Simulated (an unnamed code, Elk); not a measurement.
## Core-level binding energy of Pd in CdPd

```yaml
crystal:
  lattice:
    - [0.00000, 3.02760, 3.63100]
    - [3.02760, 0.00000, 3.63100]
    - [3.02760, 3.02760, 0.00000]
  atoms:
    - { symbol: Cd, position: [0.00000, 0.00000, 0.00000] }
    - { symbol: Cd, position: [0.50000, 0.50000, 0.50000] }
    - { symbol: Pd, position: [0.25000, 0.25000, 0.25000] }
    - { symbol: Pd, position: [0.75000, 0.75000, 0.75000] }
```

The cell is entry 1524979 of the Crystallography Open Database, unrelaxed.

All numbers are PBE results (scalar-relativistic) from Elk 11.2.3 (with local patches), with a Γ-centred 7×7×7 k mesh, Fermi–Dirac smearing of 0.082 eV, R·Kmax = 7, lmax = 8, sphere radii Cd 2.51, Pd 2.51 bohr, no spin polarisation. Methods: all-electron APW+lo with Dirac cores.

Elk's basis wasn't converged run by run.

Part or all of an electron is taken from a core state of atom 3 (Pd) and put into the lowest empty bands, so the cell stays neutral. The hole repeats at 4.3 Å and is shared by both spins, which makes its energy higher than that of a spin-polarised hole, most of all for deep s shells.

PAW puts the pressure of this cell at 6.18 GPa.

| hole | ground-state level below the Fermi level (eV) | ΔE per electron (eV) | level below the new Fermi level (eV) | valence charge drawn into the sphere (e) |
| --- | --- | --- | --- | --- |
| 0.50 in 2p3/2 | 3110.06 | 3136.80 | 3164.21 | ? |
| 1.00 in 2p3/2 | 3110.06 | 3164.06 | 3219.18 | 0.955 |
| 1.00 in 2p1/2 | 3269.46 | 3326.80 | 3385.30 | 0.955 |

Problem. What belongs in the row "0.50 in 2p3/2", column "valence charge drawn into the sphere (e)"?

Solution. 0.508.

Problem. Which two entries should agree by Slater's transition-state argument, and do they?

Solution. The level at half a hole and the energy of the whole hole: 3164.21 against 3164.06 eV, a difference of 0.15 eV. The whole hole costs 54.0 eV more than the depth of the ground-state level.

Problem. What spin–orbit splitting do the two whole holes give?

Solution. 162.74 eV, against 159.41 eV between the ground-state levels.

Problem. What does the unnamed code give on PAW files with a hole dataset, in the same cell and mesh (cutoff 420 eV, files made under PBE, valence with spin)?

Solution. 3p 525.35 eV, 3d 335.56 eV, 2p 3214.83 eV. For p, d and f shells these are weighted means of the spin–orbit lines, which lie above the line of higher j. The two programs treat the hole's spin and the core's relativity in different ways, so their absolute values needn't agree.

The d density of states in the atom's sphere (states/eV, from each run's Fermi level), which dipole absorption from the hole's shell reaches:

| E (eV) | ground state | whole hole |
| --- | --- | --- |
| -1.0 | 0.531 | 0.070 |
| -0.5 | 0.235 | 0.097 |
| 0.0 | 0.200 | 0.102 |
| 0.5 | 0.261 | 0.085 |
| 1.0 | 0.248 | 0.075 |
| 1.5 | 0.187 | 0.062 |
| 2.0 | 0.148 | 0.044 |
| 2.5 | 0.111 | 0.037 |
| 3.0 | 0.078 | 0.050 |
| 3.5 | 0.073 | 0.066 |
| 4.0 | 0.103 | 0.081 |
| 4.5 | 0.130 | 0.086 |
| 5.0 | 0.137 | 0.072 |
| 5.5 | 0.116 | 0.058 |
| 6.0 | 0.092 | 0.061 |
| 6.5 | 0.082 | 0.069 |
| 7.0 | 0.088 | 0.065 |
| 7.5 | 0.092 | 0.055 |
| 8.0 | 0.078 | 0.058 |
| 8.5 | 0.075 | 0.067 |
| 9.0 | 0.085 | 0.076 |
| 9.5 | 0.088 | 0.081 |

Wall-clock times with 4 atoms in the input: unnamed code (2 runs), 13 to 21 s each. They ran on one thread of Intel Xeon 6975P-C (Granite Rapids). The times give a sense of scale. The hosts were shared, and the unnamed code was a development build.
